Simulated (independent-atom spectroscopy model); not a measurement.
# SrGd₂Al₂O₇: microprobe k-ratios

Material: SrGd₂Al₂O₇, density 6.777 g/cm³ (from a DFT-relaxed cell). k-ratios are calculated against notional pure-element standards by Monte Carlo with 8000 tracks; absorption is included, secondary fluorescence is not, and H to Be give no line. Absorption of lines under 1 keV comes from tables that are poor there, so their k-ratios are uncertain by tens of per cent; lines near an edge of the matrix are ill-defined too.

Input settings:

```yaml
task: "epma"
elements: ["Sr", "Gd", "Al", "O"]
counts: [1, 2, 2, 7]
density: 6.777   # g/cm^3
beam_energy: 15.0   # keV
take_off_angle: 40   # deg
```

Beam 15 keV at normal incidence, take-off angle 40°.

```
 line  mass share (%)  k-ratio  k / mass fraction  escaping fraction  mean depth (nm)
Sr Lα            15.4   0.0959               0.62               0.52              260
Gd Lα            55.4    0.471               0.85               0.96              190
Al Kα             9.5   0.0568               0.60               0.46              260
 O Kα            19.7    0.101               0.51               0.27              280
```

Run: 0.74 s of CPU time on 1 thread of Intel(R) Xeon(R) Processor @ 2.60GHz (shared host), peak memory 0.87 GiB. The time includes the standards where they had not yet been cached.
